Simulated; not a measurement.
Cu3Pd:
```xyz
4
Lattice="3.6731 0.0000 0.0000 0.0000 3.6731 0.0000 0.0000 0.0000 3.6731" Properties=species:S:1:pos:R:3 pbc="T T T"
Cu     0.0000     1.8365     1.8365
Cu     1.8365     0.0000     1.8365
Cu     1.8365     1.8365     0.0000
Pd     0.0000     0.0000     0.0000
```

A property workflow with r²SCAN in a plane-wave PAW code, all on one shared machine, so costs are rough. They are CPU times relative to one bare SCF run on the 11×11×11 mesh, and the steps differ in mesh as well as in kind, as listed.

```csv
step,"k-mesh, cutoff",relative cost
first relaxation (coarse mesh),"9×9×9, 500 eV",5
final relaxation,"11×11×11, 500 eV",?
"SCF, bands and DOS","11×11×11, 500 eV",?
SCF and bands with spin–orbit coupling,"8×8×8, 500 eV",10
elastic tensor (finite strains),"23×23×23, 500 eV",?
phonons at Γ (DFPT),"11×11×11, 500 eV",60
Bader charges,"11×11×11, 500 eV",2
six volumes for the equation of state,"11×11×11, 500 eV",6
```

Q: Estimate the withheld costs.

A: 
- SCF, bands and DOS, relative cost: 3
- elastic tensor (finite strains), relative cost: 100
- final relaxation, relative cost: 2

Two routes to the bulk modulus. The equation of state gives 168 GPa at cost 6; the elastic tensor gives K_Reuss = 168 GPa at cost 100, with the shear constants besides. The equation of state is cheaper, in part as the elastic run took a denser mesh. The moduli differ by 0.1 %.

Space group Pm-3m (Cu3Au type). The workflow started from an entry of the Crystallography Open Database (COD), which files this formula under 3 space groups. Its standing as an ambient phase is unchecked. The starting cell was slightly tetragonal (a = 3.697 Å, c = 3.659 Å); it relaxed with r²SCAN to a practically cubic one, and the final relaxation started from a cubic cell. Of distortions, only those at the zone centre were tested. No spin polarisation was allowed. As this level gives no gap, shear constants depend on the k-mesh and smearing (Fermi–Dirac, 0.1 eV here). As this level gives no gap, phonon frequencies hold no LO–TO term and depend on the k-mesh and smearing (Fermi–Dirac, 0.1 eV here). Scalar-relativistic: spin–orbit coupling is off unless named, which matters more the heavier the elements.

Potentials: the later of the program's two PAW sets.
